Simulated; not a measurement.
A trial cell of Hf was relaxed with PBEsol (plane waves to 420 eV, PAW, scalar-relativistic).

Before: P3₁21 (No. 152), hP3; a = b = 4.0924 Å, c = 4.6430 Å, α = β = 90.00°, γ = 120.00°.

After relaxation:

Simulated powder pattern, Fe Kα, λ = 1.93735 Å (kinematic, ideal powder, no thermal factors, no anomalous dispersion; the 24 strongest lines at most, above 1 %, up to 2θ = 90°):

| 2θ (°) | I/Imax (%) |
|---|---|
| 46.22 | 100 |
| 67.44 | 18 |
| 85.67 | 40 |

Question: Identify the relaxed structure from its pattern: crystal system, space group and cell.

Answer: Cubic, Im-3m (No. 229), cI2, bcc (W type); a = b = c = 3.4901 Å, α = β = γ = 90.00°. Sites: Hf 2a (0.000, 0.000, 0.000).

Question: Index the strongest lines.

Answer: 46.22° (110), 67.44° (200), 85.67° (211).

No spin polarisation in the result.

The run could not lose the symmetry of its start.

This is a known allotrope of Hf, reached from a generated start. Known forms of Hf include space group No. 194.
